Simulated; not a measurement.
Hf2N, in the lowest of the structures calculated here: P4₂/mnm (No. 136), tP6, anti-rutile type; a = b = 5.2955 Å, c = 3.2272 Å, α = β = γ = 90.00°; Hf 4f (0.295, 0.295, 0.000); N 2a (0.000, 0.000, 0.000). Method: PBEsol (plane waves to 420 eV, PAW, scalar-relativistic). Element references, the lowest calculated here: Hf (P6₃/mmc), N (Pa-3); gases are represented by their molecular solids.

Total energies (eV/atom, σ → 0; comparable only within this code, potentials and settings):

```tsv
phase	E (eV/atom)
Hf2N (P4₂/mnm)	-10526.182
Hf (P6₃/mmc)	-15598.026
N (Pa-3)	-378.482
HfN (Fm-3m)	-7990.124
```

What is the formation energy of this P4₂/mnm form of Hf2N from the elements?

E_f = -10526.182 − [2 × (-15598.026) + 1 × (-378.482)] / 3 = -1.34 eV/atom (-4.0 eV per formula unit).

Is it stable against the other phases calculated?

Yes: the most favourable decomposition, Hf2N → Hf + HfN (Hf P6₃/mmc, HfN Fm-3m), costs 0.09 eV/atom.

Over what range of chemical potentials is Hf2N stable among the phases calculated here? Give the corners of its window as Δμ = μ − μ(element).


```json
[
 {"in equilibrium with": "Hf", "Δμ(Hf) (eV)": "0.00", "Δμ(N) (eV)": "-4.01"},
 {"in equilibrium with": "HfN", "Δμ(Hf) (eV)": "-0.27", "Δμ(N) (eV)": "-3.47"}
]
```

At every corner Σ nΔμ equals the formation energy, about -4.0 eV per formula unit; the corners carry the error of several atoms' energies, a few 0.01 eV.

Hull of the energies calculated here, no anion corrections, zero temperature, no zero-point energy; an uncalculated phase could lie lower. Values are rounded to 0.01 eV/atom. Spin-orbit coupling is missing from these energies, which matters for elements this heavy. The compounds carry no spin polarisation.
